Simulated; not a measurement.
Consider the following.

CaSi3Pt:
```cif
data_Ca2Pt2Si6
_chemical_formula_sum 'Ca2 Si6 Pt2'
_space_group_name_H-M_alt 'I4mm'
_space_group_IT_number 107
_space_group_name_Hall 'I 4 -2'
_cell_length_a 4.22698
_cell_length_b 4.22698
_cell_length_c 9.83825
_cell_angle_alpha 90.000
_cell_angle_beta 90.000
_cell_angle_gamma 90.000
loop_
_atom_site_label
_atom_site_type_symbol
_atom_site_symmetry_multiplicity
_atom_site_Wyckoff_symbol
_atom_site_fract_x
_atom_site_fract_y
_atom_site_fract_z
_atom_site_occupancy
Ca1 Ca 2 a 0.00000 0.00000 0.00195 1
Si1 Si 2 a 0.00000 0.00000 0.40252 1
Si2 Si 4 b 0.00000 0.50000 0.26140 1
Pt1 Pt 2 a 0.00000 0.00000 0.64415 1
```
(The calculation used a cell of 5 atoms; values per cell refer to that cell.)

This is the r²SCAN-relaxed structure.

Problem. All from r²SCAN in a plane-wave PAW code, unless another level is named. Predict the electronic character.

Solution. metallic (no gap).

Problem. And the formation energy from the elements (no fitted shifts)?

Solution. -0.68 eV/atom.

Problem. Next, the density of states at the Fermi level?

Solution. 0.27 states/eV per atom (mean over ±0.08 eV).

The first step of the workflow began from a Materials Project structure, measured or hypothetical; the Crystallography Open Database copy checked does not list it. Its standing as an ambient phase is unchecked. The cell was relaxed with r²SCAN under the symmetry of its start; whether a distortion lowers the energy is not shown. No spin polarisation was allowed. The references are the lowest solids computed at this level, not always the standard phases. Scalar-relativistic: spin–orbit coupling is off unless named, which matters more the heavier the elements.

Potentials: the later of the program's two PAW sets.
